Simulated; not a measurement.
Input:

Input:
```yaml
crystal:
  lattice:
    - [3.5654996461, 0.0, 0.0]
    - [-1.782749823, 3.0878132707, 0.0]
    - [0.0, 0.0, 5.6938672081]
  atoms:
    - { symbol: Gd, position: [0.3333333333, 0.6666666667, 0.5], spin: 7.45 }
    - { symbol: Gd, position: [0.6666666667, 0.3333333333, 0.0], spin: -7.45 }
kpoints:
  mp_grid: { grid: [13, 13, 7] }
basis: { xc_grid: 2 }
hamiltonian:
  xc: pbesol
  pseudopotentials: { kind: paw }
magnetization: { spin_polarized: true }
scf:
  occupations: { method: gaussian, width: 0.1 }
relax:
  f_tol: 0.002
  max_steps: 60
  cell: { stress_tol: 0.008 }
output: { eigenvalues: true, populations: true }
```

Output (shortened):

```
Gd: projections on atomic orbitals take those of the free atom [Kr 4d10] 4f7 5s2 5p6 5d1 6s2, of charge +0.00 (hamiltonian.pseudopotentials.projection_atoms) …
Pseudopotential: Gd, paw, valence charge 18
Functional definition: PBEsol
Crystal: 2 atoms, lattice volume = 62.687 Å³
Basis set: ecut = 420 eV, 1225 PW (Γ), exchange–correlation on 48×48×80 points (8 copies of the dense FFT grid, shifted against one another)
Bands: 31, of which v1, the nominal top of the filled ones, is band 18 counted from 1 (17 counted from 0)
Symmetry: 12 space group operations
Space group: P-6m2 (ITA 187), of the structure as read, at distance tolerance 4.0e-5 Å
k-points: 84 of 1183 (time reversal used)
Starting moments: Σ|m| = 14.9 μB on 2 of 2 sites
Starting magnetic order: antiferromagnet; an inversion exchanges its spin sublattices: spin-degenerate at every k-point
Mixer restart at iter 1: flushing history
spin=Collinear: Kerker preconditioning applied to the charge; magnetization (m = ρ↑ − ρ↓) channel mixes plain (no charge-response kernel on spin).
SCF 1 converged in 11 iterations: F = -18455.969034 eV  dr2 = 4.28e-9
relax step   1: F+E_penalty+E_count = -18455.96903414 eV  Δ(F+E_penalty+E_count) = +0.000e0 eV  max|allowed force component| = 1.619e-17 eV/Å  Δτ_max = 0.0000 Å  P = -0.830 GPa  Ω = 62.687 Å³  (11 SCF iters, dr2 threshold 1.00e-7 eV, accepted)
Crystal: 2 atoms, lattice volume = 61.392 Å³
Basis set: ecut = 420 eV, 1177 PW (Γ), exchange–correlation on 48×48×80 points (8 copies of the dense FFT grid, shifted against one another)
Starting moments: Σ|m| = 14.9 μB on 2 of 2 sites; this step starts from the density that it was given
spin=Collinear: Kerker preconditioning applied to the charge; magnetization (m = ρ↑ − ρ↓) channel mixes plain (no charge-response kernel on spin).
SCF 2 converged in 7 iterations: F = -18455.973063 eV  dr2 = 4.76e-8
relax step   2: F+E_penalty+E_count = -18455.97306264 eV  Δ(F+E_penalty+E_count) = -4.029e-3 eV  max|allowed force component| = 2.082e-17 eV/Å  Δτ_max = 0.0000 Å  P = -0.079 GPa  Ω = 61.392 Å³  energy of the carried Pulay correction = +2.980e-4 eV  (7 SCF …
Crystal: 2 atoms, lattice volume = 61.256 Å³
spin=Collinear: Kerker preconditioning applied to the charge; magnetization (m = ρ↑ − ρ↓) channel mixes plain (no charge-response kernel on spin).
SCF 3 converged in 7 iterations: F = -18455.973134 eV  dr2 = 9.56e-9
relax step   3: F+E_penalty+E_count = -18455.97313366 eV  Δ(F+E_penalty+E_count) = -7.102e-5 eV  max|allowed force component| = 3.469e-17 eV/Å  Δτ_max = 0.0000 Å  P = +0.002 GPa  Ω = 61.256 Å³  energy of the carried Pulay correction = +3.296e-4 eV  (7 SCF …
Crystal: 2 atoms, lattice volume = 61.256 Å³
spin=Collinear: Kerker preconditioning applied to the charge; magnetization (m = ρ↑ − ρ↓) channel mixes plain (no charge-response kernel on spin).
SCF 4 converged in 9 iterations: F = -18455.972824 eV  dr2 = 4.49e-14
relax step   4: F+E_penalty+E_count = -18455.97282423 eV  Δ(F+E_penalty+E_count) = +3.094e-4 eV  max|allowed force component| = 3.238e-17 eV/Å  Δτ_max = 0.0000 Å  P = -0.002 GPa  Ω = 61.256 Å³  stress off target by 1.05e-2 GPa  SCF on the basis re-selected at …
Crystal: 2 atoms, lattice volume = 61.251 Å³
spin=Collinear: Kerker preconditioning applied to the charge; magnetization (m = ρ↑ − ρ↓) channel mixes plain (no charge-response kernel on spin).
SCF 5 converged in 6 iterations: F = -18455.972826 eV  dr2 = 1.07e-10
relax step   5: F+E_penalty+E_count = -18455.97282574 eV  Δ(F+E_penalty+E_count) = -1.503e-6 eV  max|allowed force component| = 2.776e-17 eV/Å  Δτ_max = 0.0000 Å  P = +0.001 GPa  Ω = 61.251 Å³  energy of the carried Pulay correction = +1.143e-6 eV  (6 SCF …
Crystal: 2 atoms, lattice volume = 61.251 Å³
spin=Collinear: Kerker preconditioning applied to the charge; magnetization (m = ρ↑ − ρ↓) channel mixes plain (no charge-response kernel on spin).
SCF 6 converged in 6 iterations: F = -18455.972826 eV  dr2 = 4.44e-15
relax step   6: F+E_penalty+E_count = -18455.97282559 eV  Δ(F+E_penalty+E_count) = +1.454e-7 eV  max|allowed force component| = 1.619e-17 eV/Å  Δτ_max = 0.0000 Å  P = +0.000 GPa  Ω = 61.251 Å³  stress off target by 1.14e-3 GPa  SCF on the basis re-selected at …
the relaxation's final electronic state is not compared with the one that a single-point calculation of its input finds at the relaxed geometry …
SCF converged after 6 iterations
Stability not checked: this state was not tested for a lower state beside it, because too few of the mixer's solves of this state at the end of the SCF gave a …
Magnetization:  0.0000 μB (18.0000 up, 18.0000 down)
Absolute magnetization: 14.7792 μB (∫|ρ↑−ρ↓|)
Spin contamination: 7.2367 ħ² per cell (⟨S²⟩ above its minimum at these occupations)
Per-site moments (μB) at R_I (Å): [(7.222946439394742, 1.4374161207746987), (-7.222946449717875, 1.4374161207746987)]
Free energy (F): -18455.972826 eV
Harris-Foulkes:  -18455.972826 eV  (|F-HF|=3.64e-12)
Internal energy: -18455.959839 eV  (E = F + TS)
E sigma→0 (E₀):  -18455.966332 eV
Entropy (-TS):   -0.012987 eV (-6.493 meV/atom)
Fermi energy:    13.190065 eV
--- Per-component energies (eV) ---
  E_band       = -21.935663
  E_kinetic    = 807.009292
  E_local      = -4075.992117  (includes V_loc(G=0)·N_el)
  E_nonlocal   = 587.222741
  E_hartree    = 1688.653109
  E_xc         = -462.512363
  E_vxc        = -503.906033  (∫ρ·V_xc dr)
  E_paw        = -12695.214670  (= ΣΔE_a)
  E_vpaw       = -213.575766  (= ΣTr[D̂ρ^β])
  E_aug_tail   = 0.000000  (compensation charges beyond the density's cutoff)
  E_ewald      = -4306.448173
  E_core_change = 1.322342  (= ΣΔE_core)
  E_smearing   = -0.012987  (= −TS)
  E_closure    = 0.000000  (closes the sum)
  Σ components = -18455.972826   (vs F -18455.972826, Δ=0.00e0)
--- Forces (eV/Å), atoms counted from 1 ---
  atom   1  Gd     0.00000000     0.00000000     0.00000000
  atom   2  Gd     0.00000000     0.00000000     0.00000000
  max |Σ_I F_I| component: 4.63e-18 eV/Å
--- Stress (GPa, compression-positive) ---
        0.001145       0.000000       0.000000
        0.000000       0.001145       0.000000
        0.000000       0.000000      -0.000871
  P = ⅓ Tr σ = 0.0005 GPa (0.005 kbar)
--- Band table (eV; the first three rows and the last of 168) ---
  k-point 0 ↑: bands = ["-31.7316", "-28.6142", "-9.2999", "-8.8646", "-8.8646", "-6.8036", "-6.4551", "-6.4551", "8.4551", "8.6629", "8.7742", "8.7742", "8.7798", "8.8167", "8.8167", "8.8420", "11.1091", "13.7085", "13.7861", "13.8674", "13.8674", "13.9394", …
  k-point 1 ↑: bands = ["-31.7315", "-28.6145", "-9.2833", "-8.8643", "-8.8643", "-6.8302", "-6.4556", "-6.4556", "8.6080", "8.6696", "8.7748", "8.7748", "8.7779", "8.8167", "8.8167", "8.8420", "11.0833", "13.6884", "13.7646", "13.8693", "13.8693", "13.9577", …
  k-point 2 ↑: bands = ["-31.7312", "-28.6151", "-9.2447", "-8.8635", "-8.8635", "-6.8911", "-6.4568", "-6.4568", "8.6617", "8.7735", "8.7764", "8.7764", "8.8167", "8.8167", "8.8420", "9.0585", "10.9329", "13.5752", "13.7351", "13.8807", "13.8807", "13.9922", …
  k-point 83 ↓: bands = ["-31.6712", "-28.5406", "-9.3798", "-9.2739", "-9.1302", "-7.0299", "-6.9170", "-6.7531", "8.6974", "8.7608", "8.7742", "8.7773", "8.7931", "8.8076", "8.8390", "12.4076", "12.4729", "12.8729", "13.1053", "13.4841", "13.8634", …
--- Relaxed structure (4 steps of the walk, 4 accepted, 2 SCFs on fresh bases) ---
  F+E_penalty+E_count = -18455.97282559 eV   max|allowed force component| = 1.619e-17 eV/Å   (the final SCF, on the basis selected at the relaxed cell)
  cell:  # Å, volume = 61.2514 Å³
    - [3.5396747326332805, -2.8658312717751855e-11, -1.0448498300902719e-18]
    - [-1.7698373662918214, 3.065448239608641, 5.224249150378107e-19]
    - [-1.6685561002520342e-18, 0.0, 5.644933783955206]
  atoms:
    - { symbol: Gd, position: [0.3333333333333333, 0.6666666666666665, 0.49999999999999994] }
    - { symbol: Gd, position: [0.6666666666666666, 0.33333333333333326, 0.0] }
--- Löwdin populations: 2 sites ---
  site symbol       q [e]    m [muB]
     0     Gd     17.9742     7.4489
     1     Gd     17.9742    -7.4489
  spilling = 0.001435 (of n_electrons = 36.000000)
```

Cost: very roughly 3.0 core-minutes on shared cores.

Space group P6_3/mmc (hcp (Mg type)). The cell was relaxed with PBEsol under the symmetry of its start, as lowered by the spin order. The runs shown start from the moments given; the last run of the workflow is antiferromagnetic, chosen from 5 collinear starts compared on coarse meshes (ties went to the first, and starts can fall back to one state), not a proven ground state. Textbook magnetic order: ferromagnetic. The 4f shell is in the valence, and the state reached may lie above the lowest one. No Hubbard U is applied. Point labels and valley counts follow the cell and symmetry of the run, lower than the named group. Scalar-relativistic: spin–orbit coupling is off unless named, which matters more the heavier the elements.

Potentials: the later of the program's two PAW sets.

The program is a plane-wave DFT code.
